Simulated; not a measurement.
In the unnamed program at the PBE level (PAW), TeO2 in the orthorhombic phase (P2_12_12_1; Te on 4a, O on 4a, O on 4a) relaxes to a = 4.502 Å, b = 5.142 Å, c = 8.841 Å. O on 4a has 2 nearest neighbours from 1.93 Å (bent). Against the elements it lies at -0.96 eV/atom, with no fitted shifts.

It is gapped at this level: 2.93 eV (indirect).

The first step of the workflow began from a Materials Project structure, measured or hypothetical; the Crystallography Open Database files this formula in space group No. 19, but the cells were not matched. Whether it is the stable phase at ambient conditions was not checked. The PBE relaxation kept the symmetry of its start; its stability against distortions is not shown here. The references are the lowest solids computed at this level, not always the standard phases (solids in place of the gases). Scalar-relativistic: spin–orbit coupling is off unless named, which matters more the heavier the elements.

Potentials: the earlier of the program's two PAW sets.
